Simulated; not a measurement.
CaS:
```xyz
2
Lattice="0.0000 2.8479 2.8479 2.8479 0.0000 2.8479 2.8479 2.8479 0.0000" Properties=species:S:1:pos:R:3 pbc="T T T"
Ca     0.0000     0.0000     0.0000
S      2.8479     2.8479     2.8479
```

Relaxed with r²SCAN.

Q: Map the valence electron density (e/Å³), cut off at 1 on the plane through (0.000, 0.000, 0.000) spanned by u = [1, 0, 0] and v = [0, 1, -1] in lattice vectors, from plane-wave PAW r²SCAN.

A: x is the fraction of u, y of v (the angle between them is 90°; rows are the nearest grid lines); atoms in the plane: Ca at (0.00, 0.00), S at (0.50, 0.50).
```
y \ x  0.000  0.100  0.200  0.250  0.350  0.450  0.550  0.650  0.750  0.800  0.900   1.00
-----  -----  -----  -----  -----  -----  -----  -----  -----  -----  -----  -----  -----
1.00    1.00   1.00   1.00  0.327  0.064  0.053  0.053  0.064  0.327   1.00   1.00   1.00
0.900   1.00   1.00  0.636  0.232  0.090  0.095  0.095  0.090  0.232  0.636   1.00   1.00
0.850   1.00   1.00  0.365  0.179  0.133  0.161  0.161  0.133  0.179  0.365   1.00   1.00
0.750  0.328  0.232  0.166  0.197  0.345  0.506  0.506  0.345  0.197  0.166  0.232  0.328
0.700  0.115  0.114  0.177  0.260  0.549  0.837  0.837  0.549  0.260  0.177  0.114  0.115
0.600  0.054  0.090  0.253  0.435   1.00   1.00   1.00   1.00  0.435  0.253  0.090  0.054
0.550  0.053  0.095  0.285  0.506   1.00  0.571  0.571   1.00  0.506  0.285  0.095  0.053
0.450  0.053  0.095  0.285  0.506   1.00  0.571  0.571   1.00  0.506  0.285  0.095  0.053
0.400  0.054  0.090  0.253  0.435   1.00   1.00   1.00   1.00  0.435  0.253  0.090  0.054
0.300  0.115  0.114  0.177  0.260  0.549  0.837  0.837  0.549  0.260  0.177  0.114  0.115
0.250  0.328  0.232  0.166  0.197  0.345  0.506  0.506  0.345  0.197  0.166  0.232  0.328
0.150   1.00   1.00  0.365  0.179  0.133  0.161  0.161  0.133  0.179  0.365   1.00   1.00
0.100   1.00   1.00  0.636  0.232  0.090  0.095  0.095  0.090  0.232  0.636   1.00   1.00
0.000   1.00   1.00   1.00  0.327  0.064  0.053  0.053  0.064  0.327   1.00   1.00   1.00
```

The density is the valence pseudo-density with augmentation charge, so density and ELF within about 1 Å of a nucleus are not all-electron values.

Space group Fm-3m (rock salt). The r²SCAN relaxation kept the symmetry of its start; phonons on a q-mesh show no instability.

Potentials: the later of the program's two PAW sets.
